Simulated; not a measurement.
WC2:
```yaml
crystal:
  lattice:
    - [3.25354, 0.00000, 0.00000]
    - [-1.62677, 2.81765, 0.00000]
    - [0.00000, 0.00000, 9.38797]
  atoms:
    - { symbol: W, position: [0.33333, 0.66667, 0.25000] }
    - { symbol: W, position: [0.66667, 0.33333, 0.75000] }
    - { symbol: C, position: [0.33333, 0.66667, 0.84019] }
    - { symbol: C, position: [0.66667, 0.33333, 0.34019] }
    - { symbol: C, position: [0.66667, 0.33333, 0.15981] }
    - { symbol: C, position: [0.33333, 0.66667, 0.65981] }
```

Relaxed with r²SCAN+D4. Special points in fractions of this cell's reciprocal vectors: Γ (0.000, 0.000, 0.000); M (0.500, 0.000, 0.000); K (0.333, 0.333, 0.000); A (0.000, 0.000, 0.500); L (0.500, 0.000, 0.500); H (0.333, 0.333, 0.500).

Problem. List the band energies nearest the Fermi level at these points for r²SCAN+D4 with spin–orbit coupling (plane waves, PAW).

Solution. In eV from the Fermi level; about four levels below and three above (degenerate sets whole), none deeper than 8.9 eV; points with the same levels are listed once.

```csv
k,below,above
Γ,-1.56 -1.56 -1.46 -1.46,3.77 3.77 3.78 3.78
M,-1.67 -1.67 -1.38 -1.38,0.83 0.83 1.63 1.63
K,-0.83 -0.83 -0.33 -0.33,0.69 0.69 0.76 0.76
A,-1.51 -1.51 -1.51 -1.51,3.74 3.74 3.74 3.74
L,-1.29 -1.29 -1.29 -1.29,1.17 1.17 1.17 1.17
H,-0.83 -0.83 -0.33 -0.33,0.65 0.65 0.69 0.69
```

Space group P6_3/mmc. The start of the workflow was typed in or built on a structure type; neither database checked (COD, Materials Project) lists it. Its standing as an ambient phase is unchecked. Symmetry was held in the r²SCAN+D4 relaxation; its stability against distortions is not shown here. No spin polarisation was allowed. Its formation energy is positive at this level, so the cell may be metastable or incomplete.

Potentials: the earlier of the program's two PAW sets. The files were generated under PBE; for other functionals the program regenerates the frozen cores, and for LDA and PBEsol the local potential too.
